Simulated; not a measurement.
GeI2:
```yaml
crystal:
  lattice:
    - [4.14701, 0.00000, 0.00000]
    - [-2.07351, 3.59142, 0.00000]
    - [0.00000, 0.00000, 6.64495]
  atoms:
    - { symbol: Ge, position: [0.00000, 0.00000, 0.00000] }
    - { symbol: I, position: [0.33333, 0.66667, 0.25962] }
    - { symbol: I, position: [0.66667, 0.33333, 0.74038] }
```

Relaxed with LDA.

Problem. Decompose the optical modes at the zone centre into irreducible representations, and say which are infrared and Raman allowed.

Solution. Point group -3m: Γ_opt = A1g + A2u + Eg + Eu. Infrared: A2u, Eu. Raman: A1g, Eg.

Problem. Assign frequencies (DFPT, LDA in a plane-wave PAW code; without the LO–TO term).

Solution. Eu 85, Eg 89, A1g 105, A2u 179 cm⁻¹.

Space group P-3m1 (CdI2 type). The workflow started from an entry of the Crystallography Open Database (COD), which files this formula under 2 space groups. Whether it is the stable phase at ambient conditions was not checked. The LDA relaxation kept the symmetry of its start; of distortions, only those at the zone centre were tested. A crystal of weakly bound layers computed without a dispersion correction: the cell and the soft elastic constants depend strongly on that. Scalar-relativistic: spin–orbit coupling is off unless named, which matters more the heavier the elements.

Potentials: the later of the program's two PAW sets.
